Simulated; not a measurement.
RaSi3 (AuCu3-type structure)

The computed numbers are results of PBE with spin–orbit coupling (two-component spinors) in a plane-wave PAW code at 600 eV, 8×8×8 k-mesh, Gaussian smearing of 0.05 eV. The datasets are the program's generated set soft_2.

```
Ra Si
1.0
     4.61439    0.00000    0.00000
     0.00000    4.61439    0.00000
     0.00000    0.00000    4.61439
Ra Si
1 3
Direct
  0.00000 0.00000 0.00000
  0.00000 0.50000 0.50000
  0.50000 0.50000 0.00000
  0.50000 0.00000 0.50000
```

The structure was built from a prototype; whether the compound forms in it isn't claimed.

Cell and atoms are those of this level's equilibrium.

The cell has space group Pm-3m (read at 0.01 Å). In it the stress is 0.00, 0.00, 0.00, 0.00, 0.00, 0.00 GPa and the largest force component 0.000 eV/Å. Each change below starts from this cell, without further relaxation. Stress is in GPa, positive in compression, in the order xx, yy, zz, yz, xz, xy; energies are counted from the cell above and are free energies with the smearing's entropy, which match forces and stress in a metal.

Question: What happens when atom 2 (Si) is moved by 0.02 Å along x?

Answer: The energy changes by -1.1 meV per cell, and the force on it along the shift is 0.106 eV/Å (−F/u = -5.31 eV/Å²). Stress: 0.01, 0.00, 0.00, 0.00, 0.00, 0.00.
```
atom  Fx (eV/Å)     Fy     Fz
 Ra1     -0.012  0.000  0.000
 Si2      0.106  0.000  0.000
 Si3     -0.047  0.000  0.000
 Si4     -0.047  0.000  0.000
```

Question: What stress follows from an engineering strain of 2 % in yy, atoms carried along?

Answer: -0.47, -1.70, -0.47, 0.00, 0.00, 0.00 GPa; the energy changes by 10.6 meV per cell.
The change of the stress over the strain gives a clamped-atom stiffness of about 85 GPa for this component, a secant value that lies under the elastic constant in tension and over it in compression, by several per cent for each per cent of strain.
In a harmonic crystal the energy would rise by V(½Cε² − σ₀ε), with σ₀ the stress of the unstrained cell, = 10.4 meV, which matches.

Cost: 3 timed runs behind this (inputs of 4 atoms) needed 62 s to 1.8 min of wall time each, on 4 threads (processor not recorded). The program was a development build.
